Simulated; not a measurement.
TiPbO$_{3}$:
```yaml
crystal:
  lattice:
    - [3.93496, 0.00000, 0.00000]
    - [0.00000, 3.93496, 0.00000]
    - [0.00000, 0.00000, 3.93496]
  atoms:
    - { symbol: Pb, position: [0.00000, 0.00000, 0.00000] }
    - { symbol: Ti, position: [0.50000, 0.50000, 0.50000] }
    - { symbol: O, position: [0.00000, 0.50000, 0.50000] }
    - { symbol: O, position: [0.50000, 0.50000, 0.00000] }
    - { symbol: O, position: [0.50000, 0.00000, 0.50000] }
```

Relaxed with r²SCAN. Special points in fractions of this cell's reciprocal vectors: Γ (0.000, 0.000, 0.000); X (0.000, 0.500, 0.000); M (0.500, 0.500, 0.000); R (0.500, 0.500, 0.500).

Question: List the band energies nearest the valence-band maximum at these points for r²SCAN in a plane-wave PAW code.

Answer: In eV from the valence-band maximum; about four levels below and three above (degenerate sets whole), none deeper than 8.9 eV; points with the same levels are listed once.

```tsv
k	below	above
Γ	-1.65 -1.65 -1.65 -1.12 -1.12 -1.12	1.92 1.92 1.92
X	-1.87 -1.11 -1.11 0.00	1.92 3.24 3.58 3.58
M	-2.80 -2.80 -2.26 -1.52 -0.44	3.61 3.61 4.30
R	-4.67 -4.67 -0.48 -0.48 -0.48	3.95 3.95 3.95
```

Space group Pm-3m (cubic perovskite). This is a known high-temperature phase of the composition, computed here at zero pressure and temperature. The cell was relaxed with r²SCAN under the symmetry of its start. At this level the phase is dynamically unstable (imaginary phonons). No spin polarisation was allowed. Spin–orbit coupling is left out wherever it is not named.

Potentials: the later of the program's two PAW sets.
